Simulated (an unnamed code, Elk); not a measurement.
LaTl: Kohn–Sham core eigenvalues

```
La Tl
1.0
     3.93600    0.00000    0.00000
     0.00000    3.93600    0.00000
     0.00000    0.00000    3.93600
La Tl
1 1
Direct
  0.00000 0.00000 0.00000
  0.50000 0.50000 0.50000
```

Atoms are numbered in the order listed.

The cell is COD entry 1523872, as deposited and not checked against the literature; nothing was relaxed.

Computed with DFT, PBE, all-electron APW+lo, Dirac cores, scalar-relativistic bands in Elk 11.2.3 with local patches.

Numerical set-up: a Γ-centred 8×8×8 k mesh, Fermi–Dirac smearing of 0.0544 eV, R·Kmax = 8 on the mean sphere radius, lmax = 10, no spin polarisation; local orbitals for empty d or f shells were added to the species files; the unnamed code's LAPW agrees with Elk's plain run of this crystal in finding no gap (where the two part, Elk's levels and gaps are left out).

Levels are Kohn–Sham eigenvalues in eV below the Fermi level. Cores are solved by the Dirac equation on point nuclei, without Breit or QED terms; the bands are scalar-relativistic. These are initial-state values: measured binding energies are usually larger (except deep s levels of the heaviest atoms), while splittings and shifts carry over better.

Tl2 (sphere radius 2.80 bohr, 79.78 e inside): 1s 85488.1, 2s 15205.0, 2p1/2 14592.7, 2p3/2 12526.6, 3s 3626.1, 3p1/2 3350.5, 3p3/2 2891.2, 3d3/2 2437.7, 3d5/2 2339.7, 4s 806.38, 4p1/2 687.75, 4p3/2 576.07, 4d3/2 382.80, 4d5/2 361.97, 4f5/2 112.49, 4f7/2 107.89, 5s 126.63

(1) List the core levels of La1.

(2) What are the spin–orbit splittings of the core shells of La1?

Shifts from these values (positive: deeper below the Fermi level) under changes of the run:

```csv
change,La1 1s (eV),La1 4d5/2 (eV),Tl2 1s (eV),Tl2 5s (eV)
volume scaled by 1.04,+0.15,+0.14,-0.02,-0.03
volume scaled by 0.98,-0.07,-0.07,+0.01,+0.02
```

Answers

(1) 1s 38713.7, 2s 6155.0, 2p1/2 5804.2, 2p3/2 5391.0, 3s 1311.41, 3p1/2 1163.57, 3p3/2 1083.05, 3d3/2 824.24, 3d5/2 807.01, 4s 259.74, 4p1/2 205.36, 4p3/2 188.24, 4d3/2 99.13, 4d5/2 96.16.

(2) 2p 413.2 eV, 3p 80.5 eV, 3d 17.2 eV, 4p 17.1 eV, 4d 3.0 eV.

Wall-clock times with 2 atoms in the input: unnamed code, 80 s, on one thread of Arm Neoverse N1 or Arm Neoverse V2. The hosts were shared with other jobs. The unnamed code was a development build.
